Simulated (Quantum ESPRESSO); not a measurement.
```
CELL_PARAMETERS angstrom
      0.00000     4.00755     4.00755
      4.00755     0.00000     4.00755
      4.00755     4.00755     0.00000
ATOMIC_POSITIONS crystal
  K  0.00000 0.00000 0.00000
  Na 0.50000 0.50000 0.50000
  Mg 0.25000 0.25000 0.25000
  Mg 0.75000 0.75000 0.75000
  F  0.50000 0.50000 0.00000
  F  0.00000 0.00000 0.50000
  F  0.00000 0.50000 0.50000
  F  0.50000 0.00000 0.00000
  F  0.50000 0.00000 0.50000
  F  0.00000 0.50000 0.00000
```
The geometry is a computed Materials Project entry, not a measured one. It is KNaMg2F6 in Fm-3m; whether this form has been observed was not checked. Stability against distortions was not tested.

With PBE (a modified build of Quantum ESPRESSO; gradients by PAW reconstruction on its ground state; JTH PAW datasets, 30 Ha):

```tsv
quantity	PBE
Vzz F (a.u.)	0.434
```

Cores are frozen. Against all-electron runs on small test molecules, this scheme's |Vzz| missed by −6 to +4 % (−29 % in KF) on F.

### Question
What does the LDA, on its own JTH datasets and the same geometry, give?

### Answer
```tsv
quantity	LDA	LDA − PBE
Vzz F (a.u.)	0.459	+0.025
```
